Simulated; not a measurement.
Input and command of a calculation (plane waves; scalar-relativistic PAW potentials unless the input names others):

```yaml
crystal:
  lattice:
    - [5.033228012, -0.0171886357, -0.00167323]
    - [-0.0125503367, 3.0770165903, 5.4827303602]
    - [0.0089095939, -3.1235739682, 5.5094444921]
  atoms:
    - { symbol: Li, position: [0.0142276912, 0.8286124813, 0.8345868622] }
    - { symbol: Mg, position: [-0.0105041147, 0.3308951811, 0.8364695567] }
    - { symbol: Mg, position: [0.0007455042, 0.8311897751, 0.3441767363] }
    - { symbol: Mg, position: [0.0053309467, 0.3384904319, 0.33834826] }
    - { symbol: Mg, position: [0.4894012181, 0.1583980533, 0.6697237857] }
    - { symbol: Mg, position: [0.5061297012, 0.6803792206, 0.1601314089] }
    - { symbol: Mg, position: [0.4928545987, 0.1683136448, 0.1555276482] }
    - { symbol: Hf, position: [0.5018124824, 0.6637186322, 0.6610363216] }
basis:
  ecutwfc: 420
kpoints:
  mp_grid: { grid: [6, 6, 6] }
hamiltonian:
  xc: pbe
scf:
  max_iter: 50
output:
  forces: true
  eigenvalues: true
  stress: true
```

```bash
dft run input.yaml --threads 1 --pin off --max-ram 2560MiB --backend cpu --events-out ev --progress --plain --runs-dir out
```

**Question.** What is wrong with this input?

**Answer.** The program refuses it, because of no occupation method (scf.occupations: {"method": "gaussian", "width": 0.1} → not typed). With the sound run's settings it is accepted.

Abridged log:
```
Error: YAML parse error: `scf.occupations.method` is required: fixed only where the cell keeps a band gap throughout the run, explicit beside scf.occupations.values (under evaluate: without them), else a smearing such as fermi_dirac (scf.occupations.width is optional; its entry in the input reference gives the default)
```